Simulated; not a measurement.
In plane-wave PAW r²SCAN+D4, InCl in the orthorhombic phase (Cmcm; In on 4c, Cl on 4c) relaxes to a = 4.241 Å, b = 12.543 Å, c = 4.548 Å. Against the elements it lies at -0.92 eV/atom, with no fitted shifts.

It is gapped at this level: 1.55 eV (indirect). Gap from r²SCAN+D4 with spin–orbit coupling: 1.54 eV. The electron mass is 0.33, 0.45, 0.49 mₑ (principal values). The hole mass is 0.27, 0.38, 1.7 mₑ (principal values).

Bader charges are In +0.75, Cl -0.75 e.

The first step of the workflow began from a Materials Project structure, measured or hypothetical; the Crystallography Open Database copy checked does not list it. COD files the formula under space group No. 198. Whether it is the stable phase at ambient conditions was not checked. Symmetry was held in the r²SCAN+D4 relaxation; whether a distortion lowers the energy is not shown. The references are the lowest solids computed at this level, not always the standard phases (solids in place of the gases). Scalar-relativistic: spin–orbit coupling is off unless named, which matters more the heavier the elements.

Potentials: the later of the program's two PAW sets.
